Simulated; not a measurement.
# Two structure types, many compounds: AlB2 type, P6/mmm against fluorite or antifluorite type

The same compounds were relaxed in two structure types, A (AlB2 type, P6/mmm) and B (fluorite or antifluorite type). The sign of the energy difference maps which chemistry favours which net.

The reference row is PdGe2. Energies compare within a row alone.

### Data

Where the numbers come from: energies: PBE, total energy at 0 K with the change to a 700 eV cutoff added (comparable within one formula alone); volumes: PBE, relaxed cell; gaps, gap of B: PBE; electronegativity spread: pymatgen's element table; height above the lowest phase: PBE, against the lowest phase of the formula computed here.

The figures follow from the printed values by these rules: ΔE = E(B) − E(A); volume change = V(B)/V(A) − 1; shift = ΔE − ΔE_ref.

```
crystal           E of A (eV/atom)  E of B (eV/atom)  V of A (Å³/atom)  V of B (Å³/atom)  gap of A (eV)  gap of B (eV)  electronegativity spread (Pauling)  lower of the two above the lowest phase (meV/atom)  E(B) − E(A) (meV/atom)  volume change (%)  ΔE against the reference (meV/atom)
----------------  ----------------  ----------------  ----------------  ----------------  -------------  -------------  ----------------------------------  --------------------------------------------------  ----------------------  -----------------  -----------------------------------
NiSi2                    −2370.204         −2370.801             13.11             13.45           0.00           0.00                                0.01                                                   0                  −597.0                2.6                                 −267
WGe2                     −6324.300         −6324.227             16.47             19.20           0.00           0.00                                0.35                                                 514                    73.0               16.6                                  403
PdGe2, reference         −5187.490         −5187.820             17.28             18.70           0.00           0.00                                0.19                                                   0                    −330                8.2                                    0
MoGe2                    −4514.932         −4514.858             16.39             18.89           0.00           0.00                                0.15                                                 444                    74.0               15.3                                  404
```

Model phases, started by placing the elements on a structure type or from a typed cell, with no claim that they are known: WGe2; PdGe2; MoGe2. Runs started from generated or typed cells of the structure named: NiSi2 (for some of its values). No claim is made that these are known or stable phases: NiSi2. Run without spin polarisation: NiSi2. No gap (0.00) means none at this level, which can close a small real gap. Spin–orbit coupling is left out unless named.

### Worked example

The steps for NiSi2:

1. ΔE = 1000 × (−2370.801 − (−2370.204)) = −597.0 meV/atom
2. volume change: 100 × (13.45/13.11 − 1) = 2.6 %
3. ΔE against the reference: (−597.0) − (−330) = −267 meV/atom

Arithmetic for PdGe2:

- ΔE = 1000 × (−5187.820 − (−5187.490)) = −330 meV/atom
- volume change: 100 × (18.70/17.28 − 1) = 8.2 %

### Result

Ranking by ΔE, most in favour of B first: NiSi2 (−597.0 ± 6.9), PdGe2 (−330 ± 6.9), WGe2 (73.0 ± 6.9) ≈ MoGe2 (74.0 ± 6.9). The ± follows from allowances picked for this note (energies 0.004 eV/atom, energies 0.004 eV/atom, 4 meV/atom on the figure itself), carried to first order and added in quadrature; ≈ joins neighbours closer than their two ± added in quadrature.

A is lower for WGe2, MoGe2; B is lower for NiSi2, PdGe2.

### Caveats

Phases never computed could lie lower. Vibrational terms are left out. Caveats that name a compound hold for one or both of its types. Rows are a sample of the formulas computed in both types, kept where one of the types is near the lowest computed phase for half the rows or more. Limits of the draw: compounds alone, the lowest cell of each type. As a rule kept out of such tables: 4f compounds, open-shell compounds run without a Hubbard term, cells found unstable in the tests at hand, cells close to a higher symmetry, and runs set to a pressure or over 12 % in volume from the crystal's fullest run.
